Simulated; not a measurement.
A starting guess for BW$_{2}$:

```yaml
crystal:
  lattice:
    - [4.19906, 0.00000, 0.00000]
    - [0.00000, 4.19906, 0.00000]
    - [0.00000, 0.00000, 6.40712]
  atoms:
    - { symbol: W, position: [0.00000, 0.00000, 0.00000] }
    - { symbol: W, position: [0.50000, 0.50000, 0.00000] }
    - { symbol: W, position: [0.50000, 0.00000, 0.27000] }
    - { symbol: W, position: [0.00000, 0.50000, 0.73000] }
    - { symbol: B, position: [0.50000, 0.00000, 0.70000] }
    - { symbol: B, position: [0.00000, 0.50000, 0.30000] }
```

Task: What pressure and largest force component does the unnamed program at the r²SCAN level (PAW) find here?

Result: -31.5 GPa and 0.69 eV/Å.

Task: Cell and atoms are relaxed under the start's symmetry. What changes?

Result: The volume shrinks by 31.8 % and the energy changes by -1213 meV/atom; space group P4/nmm. Structure at the end of this first relaxation, on a coarse k-mesh:
```yaml
crystal:
  lattice:
    - [3.47349, 0.00000, 0.00000]
    - [0.00000, 3.47349, 0.00000]
    - [0.00000, 0.00000, 6.38131]
  atoms:
    - { symbol: W, position: [0.00000, 0.00000, 0.00000] }
    - { symbol: W, position: [0.50000, 0.50000, 0.00000] }
    - { symbol: W, position: [0.50000, 0.00000, 0.35929] }
    - { symbol: W, position: [0.00000, 0.50000, 0.64071] }
    - { symbol: B, position: [0.50000, 0.00000, 0.72203] }
    - { symbol: B, position: [0.00000, 0.50000, 0.27797] }
```

The cell is a constructed one: a structure type filled with these elements; neither database checked (COD, Materials Project) lists it. COD files the formula under space group No. 140. Its standing as an ambient phase is unchecked. Symmetry was held in the r²SCAN relaxation; its stability against distortions is not shown here. No spin polarisation was allowed. Spin–orbit coupling is left out wherever it is not named.

Potentials: the earlier of the program's two PAW sets. The files were generated under PBE; for other functionals the program regenerates the frozen cores, and for LDA and PBEsol the local potential too.
